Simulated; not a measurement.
Pt:
```xyz
1
Lattice="2.5019 0.0000 0.0000 0.0000 2.5019 0.0000 0.0000 0.0000 26.0000" Properties=species:S:1:pos:R:3 pbc="T T F"
Pt     0.0000     0.0000    13.0000
```
The run is spin-polarised; directions of the spins, atom by atom: ↑.
Free-standing layer in the xy plane with vacuum along z and no interaction between images.

Relaxed with r²SCAN+D4.

Question: All from r²SCAN+D4 (plane waves, PAW), unless another level is named. Give the electronic character.

Answer: metallic.

Question: Give the work function.

Answer: 6.29 eV.

Space group P4/mmm (flat square-type). The layer was typed in or built on a layer type; whether it exists free-standing was not checked. It is flat by the symmetry kept. The r²SCAN+D4 relaxation kept the symmetry of its start; its stability against distortions is not shown here. The final state is ferromagnetic, the only order run, not a proven ground state. The cell computed holds one magnetic atom, so no antiferromagnetic order was within reach. Other orbital occupations within this spin state were not tried. The pairwise dispersion correction was not fitted to metals. Spin–orbit coupling is left out wherever it is not named.

Potentials: the later of the program's two PAW sets.
